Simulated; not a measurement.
SnSe: Quadrupolar parameters

The cell is a computed structure from the Materials Project (it need not be an observed phase) whose atoms were relaxed with PBE, the cell held.

Space group Pnma (No. 62); a = 11.6645, b = 4.1263, c = 4.7009 Å.

```csv
site,Wyckoff,site symmetry,x,y,z
Sn,4c,.m.,0.6181,0.7500,0.3730
Se,4c,.m.,0.1457,0.2500,0.5227
```

One atom of each set is listed.

The numbers come from a DFT calculation (PBE, plane waves and PAW, scalar-relativistic, 420 eV cutoff, Γ-centred 3×8×7 k-points, Fermi–Dirac smearing 0.01 eV).

Conventions: |V_zz| ≥ |V_yy| ≥ |V_xx|, η = (V_xx − V_yy)/V_zz, C_Q = eQV_zz/h.

(1) Which values are expected at the nuclei?

Answers

(1) 

```tsv
site	atoms	first shell	V_xx, V_yy, V_zz (10²¹ V/m²)	η	C_Q (MHz)
Sn	4	3 Se at 2.80 Å	3.21, 6.63, -9.84	0.35	–
Se	4	3 Sn at 2.80 Å	2.81, 3.93, -6.74	0.17	–
```

At Sn V_zz stands upright on the plane through its three neighbours (within 8°).

Sn, Se have no stable isotope with a ground-state quadrupole moment in the table, so no C_Q is given.

Without spin–orbit coupling (the program notes it for Sn) the gradients can shift by some per cent, and by up to a factor of two, as the program warns.

The relaxation (5 steps) took 5.8 min of wall time (5.8 min of CPU time) and 0.83 GiB at its peak, on 1 thread of Arm Neoverse N1 (aarch64; 36 cores open to the job, memory cap 3.0 GiB, no GPU), a shared host with a load of 0.8 a core.
